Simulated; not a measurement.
**Energy ranking of NaMnCl3 structures**

All numbers below come from an electronic-structure code, DFT PBE, scalar-relativistic, plane waves, PAW. Settings: cutoff 420 eV, Γ-centred meshes spaced at most about 0.3 Å⁻¹, and about 0.25 Å⁻¹ or finer for metals (2π included), Gaussian smearing. Spin is collinear in cells that carry moments; the others ran without spin or lost their moments.

Formation energies are uncorrected and refer to the elements' standard structures at the same level (Cl₂ as a molecule).

These are static total energies at zero pressure. Only the structures computed here compete, so a lower one can exist. No dispersion correction is applied, so the spacing and binding between layers, chains or molecules are poorly described (P4mm at 27.9 Å³/atom), and this can change margins and order among such cells. Kohn–Sham gaps at this level usually fall short of measured ones. In such compounds of Mn a zero gap at this level may well be an artefact, since no Hubbard U is applied. Another magnetic order may lie lower.

Invented guesses were relaxed alike, and ends that match in structure, energy and magnetic state were merged. ΔE counts from the first row. Coordination counts Cl atoms around Mn and Na (those within 1.25 times the shortest such distance or 1.15 times the sum of covalent radii; a plus sign parts nearer from farther groups; the shortest distance is added where it is long for a bond).

```tsv
#	reached from	type and space group	atoms	Å³/atom	coordination	ΔE (meV/atom)	gap on mesh (eV)	moments
1	NaNbO3 type (P4/mbm)	P4/mbm (No. 127)	10	23.5	Na 4+4, Mn 6	0	1.79	opposed, 4.3 μB
2	CeBPt3 type (P4mm)	P4mm (No. 99)	5	27.9	Na 4, Mn 1+4	23	1.67	parallel, 4.2 μB
3	SrZrO3 type (Pm-3m)	cubic perovskite, Pm-3m (No. 221)	5	25.2	Na 12 from 3.5 Å, Mn 6	68	0.97	parallel, 4.4 μB
4	random cell	P4mm (No. 99)	5	34.0	Na 1+4, Mn 1+4	158	1.87	parallel, 4.2 μB
5	NaNbO3 type (P4/mbm)	P4/mbm (No. 127)	10	19.7	Na 4+4, Mn 6	488	0.00	none
```

The lowest: Space group P4/mbm (No. 127), tetragonal, a = 6.869 Å, c = 4.986 Å. Around Na lie 4 Cl at 3.03 Å and 4 Cl at 3.43 Å; Mn has 6 Cl at 2.49–2.53 Å; around Cl on a site of symmetry m2m lie 2 Mn at 2.53 Å and 2 Na at 3.03 Å; Cl on a site of symmetry 4/m has 2 Mn at 2.49 Å and 4 Na at 3.43 Å. Its energy over the elements is −1.347 eV/atom. It lies below the elements, which doesn't yet make it stable against other compounds or structures. The Crystallography Open Database (COD) lists this formula in space group No. 148, and no cell compared here matches those entries.

Space group P4/mbm (No. 127). a = 6.869 Å, b = 6.869 Å, c = 4.986 Å, α = 90.00°, β = 90.00°, γ = 90.00°
| atom | site | symmetry | x | y | z |
| --- | --- | --- | --- | --- | --- |
| Na | 2c | m.mm | 0.0000 | 0.5000 | 0.5000 |
| Mn | 2a | 4/m.. | 0.5000 | 0.5000 | 0.0000 |
| Cl | 4g | m.2m | 0.8232 | 0.6768 | 0.0000 |
| Cl | 2b | 4/m.. | 0.0000 | 0.0000 | 0.5000 |

The second: Space group P4mm (No. 99), tetragonal, a = 4.793 Å, c = 6.062 Å. Around Na lie 4 Cl at 2.84 Å; Mn has 1 Cl at 2.30 Å and 4 Cl at 2.53 Å; around Cl on a site of symmetry 4mm lies 1 Mn at 2.30 Å; Cl on a site of symmetry 2mm is surrounded by 2 Mn at 2.53 Å and 2 Na at 2.84 Å. Counting Cl atoms around Mn and Na, the first has Na 4+4, Mn 6 and the second has Na 4, Mn 1+4. Cells relaxed within their symmetry can be saddle points.

```
Na Mn Cl
1.0
     4.79314    0.00000    0.00000
     0.00000    4.79314    0.00000
     0.00000    0.00000    6.06244
Na Mn Cl
1 1 3
Direct
  0.00000 0.00000 0.89931
  0.50000 0.50000 0.51462
  0.50000 0.50000 0.13463
  0.00000 0.50000 0.64667
  0.50000 0.00000 0.64667
```

Some candidate types were left out of the draw beforehand, so a known form may be missing.
